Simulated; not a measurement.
An input:

Input:
```yaml
crystal:
  lattice:
    - [-1.6333535953, 1.6333535953, 1.6333535953]
    - [1.6333535953, -1.6333535953, 1.6333535953]
    - [1.6333535953, 1.6333535953, -1.6333535953]
  atoms:
    - { symbol: Nb, position: [0.0, 0.0, 0.0] }
kpoints:
  mp_grid: { grid: [18, 18, 18] }
  band_path:
    path:
      - [[0.0, 0.0, 0.0], [0.5, -0.5, 0.5], [0.0, 0.0, 0.5], [0.0, 0.0, 0.0], [0.25, 0.25, 0.25], [0.5, -0.5, 0.5]]  # Γ-H-N-Γ-P-H
      - [[0.25, 0.25, 0.25], [0.0, 0.0, 0.5]]  # P-N
    npoints: 18
basis: { xc_grid: 2 }
hamiltonian:
  xc: pbe
  dispersion: d3bj
  pseudopotentials: { kind: paw }
scf:
  n_extra_bands: 8
  convergence: { dr2_threshold: 0.0000000001 }
  occupations: { method: gaussian, width: 0.1 }
checkpoint: { write: metal.run }
output:
  forces: true
  stress: true
  eigenvalues: true
  cutoff_correction: 700 eV
  dos:
    e_range: [-15.0, 12.0]
    de: 0.05
    nscf_kmesh: { grid: [27, 27, 27] }
    projected: { site_lists: { cell: [Nb] } }
```

**Question.** How many symmetry operations and irreducible k-points will the run report?

**Answer.** 48 operations, 195 of 5832 k-points.

**Question.** With a cutoff of 420 eV, how many plane waves at Γ?

**Answer.** 321.

It took roughly 20 core-seconds on shared server cores.

Space group Im-3m (bcc (W type)). The PBE+D3(BJ) relaxation kept the symmetry of its start. No spin polarisation was allowed. The pairwise dispersion correction was not fitted to metals.

Potentials: the later of the program's two PAW sets.

The program is a plane-wave DFT code.
